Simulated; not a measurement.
Ba2H6Os in space group Fm-3m (No. 225; Ba on 8c, H on 24e, Os on 4a) at seven volumes, r²SCAN (plane waves, PAW), atoms relaxed at each in a fixed cubic cell. One row is withheld.

```json
[
 {"V (Å³/atom)": "13.218", "P (GPa)": "?", "gap on the k-mesh (eV)": "?"},
 {"V (Å³/atom)": "13.653", "P (GPa)": "3.25", "gap on the k-mesh (eV)": "2.29"},
 {"V (Å³/atom)": "14.089", "P (GPa)": "1.50", "gap on the k-mesh (eV)": "2.27"},
 {"V (Å³/atom)": "14.525", "P (GPa)": "0.00", "gap on the k-mesh (eV)": "2.25"},
 {"V (Å³/atom)": "14.961", "P (GPa)": "-1.27", "gap on the k-mesh (eV)": "2.22"},
 {"V (Å³/atom)": "15.396", "P (GPa)": "-2.39", "gap on the k-mesh (eV)": "2.20"},
 {"V (Å³/atom)": "15.832", "P (GPa)": "-3.34", "gap on the k-mesh (eV)": "2.17"}
]
```

### Question
Fit the shown pressures and predict the withheld one.

### Answer
P = (3/2)B₀(x^(7/2) − x^(5/2))[1 + (3/4)(B′ − 4)(x − 1)] with x = (V₀/V)^(2/3). Least squares on the six rows gives V₀ = 14.527 Å³/atom, B₀ = 46.2 GPa, B′ = 4.04. At V = 13.218, x = 1.0650 and P = 5.28 GPa. The run itself gave 5.24 GPa.

### Question
Do the same for the gap.

### Answer
A parabola in y = ln(V/V₀) gives E_g = 2.25 + (-0.8)y + (-1)y² eV; at y = -0.0944 the fit, before its coefficients are rounded, gives 2.31 eV. The run gave 2.31 eV.

The workflow started from a Materials Project entry (that database holds measured and hypothetical structures alike); the Crystallography Open Database copy checked does not list it. Its standing as an ambient phase is unchecked. The cell was relaxed with r²SCAN under the symmetry of its start; its stability against distortions is not shown here. No spin polarisation was allowed. Scalar-relativistic: spin–orbit coupling is off unless named, which matters more the heavier the elements.

Potentials: the later of the program's two PAW sets.
